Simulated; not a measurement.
Relaxed candidate structures of VO2:

A. Cmce (No. 64), oS24; a = 9.555 Å, b = 5.152 Å, c = 5.002 Å, α = 90.00°, β = 90.00°, γ = 90.00°; V 8d (0.355, 0.000, 0.000); O 8f (0.000, 0.166, 0.349); O 8e (0.250, 0.304, 0.250); ferromagnetic

B. P-31m (No. 162), hP9, AFLOW prototype AB2_hP9_162_ad_k (as in V2N); a = b = 4.7575 Å, c = 4.3122 Å, α = β = 90.00°, γ = 120.00°; O 6k (0.330, 0.330, 0.255); V 1a (0.000, 0.000, 0.000); V 2d (0.333, 0.667, 0.500); ferromagnetic

C. P4₂/mnm (No. 136), tP6, rutile type; a = b = 4.536 Å, c = 2.802 Å, α = β = γ = 90.00°; V 2a (0.000, 0.000, 0.000); O 4f (0.299, 0.299, 0.000); ferromagnetic

D. C2/m (No. 12), mS12; a = 6.9660 Å, b = 3.1024 Å, c = 5.2291 Å, α = 90.00°, β = 103.81°, γ = 90.00°; O 4i (0.368, 0.000, 0.605); O 4i (0.121, 0.000, 0.867); V 4i (0.186, 0.000, 0.237); ferromagnetic

Problem. Rank these by energy per atom (lowest first), as PBEsol (plane waves to 420 eV, PAW, scalar-relativistic) gives it.

Solution. C (reference), B (+0.03 eV/atom), A (+0.19 eV/atom), D (+0.24 eV/atom)

The lowest structure calculated, C2/m, mS24, ferromagnetic, is not among these; it lies under 0.01 eV/atom below the lowest of them.  5 generated cells of layers, chains or molecules, poorly bound without dispersion, are left out. Each run could gain symmetry but not lose that of its start, so entries can be saddle points. From databases, or of a type measured for this composition: P4₂/mnm, tP6, rutile type, ferromagnetic; A, B and D are generated cells (placed on structure types, drawn at random, substituted or restacked) that were not matched to a known phase here. Each structure is listed in the lowest spin state found for it. Energies are at zero temperature and pressure, without zero-point motion. Spin states reached: ferromagnetic; spin orders were not searched systematically. Real VO2 is not ferromagnetic: rutile is its paramagnetic high-temperature phase, and the low-temperature phase is monoclinic and non-magnetic, with paired V atoms, and is not among these. The d or f electrons are treated with no Hubbard U.
